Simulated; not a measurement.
AlN:
```yaml
crystal:
  lattice:
    - [0.00000, 2.00548, 2.00548]
    - [2.00548, 0.00000, 2.00548]
    - [2.00548, 2.00548, 0.00000]
  atoms:
    - { symbol: Al, position: [0.50000, 0.50000, 0.50000] }
    - { symbol: N, position: [0.00000, 0.00000, 0.00000] }
```

x, y and z are the axes in which the lattice vectors are written.

Task: Give the high-frequency dielectric tensor and the Born effective charge tensors of the independent atoms from DFPT, plane-wave PAW LDA.

Result: 
ε∞:
```
5.04  0.00  0.00
0.00  5.04  0.00
0.00  0.00  5.04
```
Z* of atom 1 (Al), rows: field, columns: displacement, in e:
```
2.95  0.00  0.00
0.00  2.95  0.00
0.00  0.00  2.95
```
Z* of atom 2 (N), rows: field, columns: displacement, in e:
```
-2.95   0.00   0.00
 0.00  -2.95   0.00
 0.00   0.00  -2.95
```

Space group Fm-3m (rock salt). This is a known high-pressure phase of the composition, computed here at zero pressure and temperature. The LDA relaxation kept the symmetry of its start; phonons on a q-mesh show no instability.

Potentials: the later of the program's two PAW sets.
